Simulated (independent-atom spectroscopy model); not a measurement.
Calculated for a thin film: kinematic factor at the mean atomic weight, Rutherford cross section in the laboratory frame with L'Ecuyer screening, area = atoms × cross section. Energy loss, isotope splitting and nuclear resonances are left out, resolution is ideal, and atoms about as light as the ion give no peak. Conditions: 2 MeV ⁴He ions, scattering angle 160°.

Problem. Which composition gives this spectrum?

| energy (keV) | relative intensity |
| --- | --- |
| 742 | 1.1 |
| 1646 | 24.4 |
| 1830 | 100.0 |

In this model the signal per atom, relative to the largest, is 0.0114 for the peak at 742, 0.244 for the peak at 1646, 1.00 for the peak at 1830.

A. Lu₂BrO₂
B. Lu₂Br₃O
C. LuBrO
D. Lu₂BrO

Solution. C. Assignments: 742 O, 1646 Br, 1830 Lu. Intensity over signal per atom gives O 1.1/0.0114 ≈ 100, Br 24.4/0.244 ≈ 100, Lu 100.0/1.00 ≈ 100, in the ratio 1 : 1 : 1.
